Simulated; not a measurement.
BeSnN₂:
```yaml
crystal:
  lattice:
    - [1.50845, 0.87091, 4.75483]
    - [-1.50845, 0.87091, 4.75483]
    - [0.00000, -1.74181, 4.75483]
  atoms:
    - { symbol: Be, position: [0.00000, 0.00000, 0.00000] }
    - { symbol: Sn, position: [0.50000, 0.50000, 0.50000] }
    - { symbol: N, position: [0.74310, 0.74310, 0.74310] }
    - { symbol: N, position: [0.25690, 0.25690, 0.25690] }
```

Relaxed with LDA. Special points in fractions of this cell's reciprocal vectors: Γ (0.000, 0.000, 0.000); T (0.500, 0.500, 0.500); H2 (0.811, 0.189, 0.500); H0 (0.500, -0.189, 0.189); L (0.500, 0.000, 0.000); S0 (0.345, -0.345, 0.000); S2 (0.655, 0.000, 0.345); F (0.500, 0.000, 0.500).

Question: List the band energies nearest the valence-band maximum at these points for plane-wave PAW LDA.

Answer: In eV from the valence-band maximum; about four levels below and three above (degenerate sets whole), none deeper than 8.9 eV; points with the same levels are listed once.

```json
[
 {"k": "Γ", "below": "-0.84 -0.84 -0.54 -0.54 -0.31", "above": "2.48 3.67 7.53 7.53"},
 {"k": "T", "below": "-1.06 -1.06 -0.41 -0.41", "above": "4.03 4.83 8.64"},
 {"k": "H2", "below": "-4.95 -4.52 -1.92 -1.87", "above": "3.70 5.66 7.16"},
 {"k": "L", "below": "-3.77 -3.22 -2.46 -1.95", "above": "3.15 5.44 7.28"},
 {"k": "S0", "below": "-5.74 -4.21 -2.27 -1.70", "above": "3.79 6.22 6.73"},
 {"k": "F", "below": "-3.51 -3.00 -0.36 -0.14", "above": "1.70 3.82 7.38"}
]
```

Space group R-3m. The start of the workflow was typed in or built on a structure type; neither database checked (COD, Materials Project) lists it. Its standing as an ambient phase is unchecked. The LDA relaxation kept the symmetry of its start. At this level the phase is dynamically unstable (imaginary phonons). Scalar-relativistic: spin–orbit coupling is off unless named, which matters more the heavier the elements.

Potentials: the later of the program's two PAW sets.
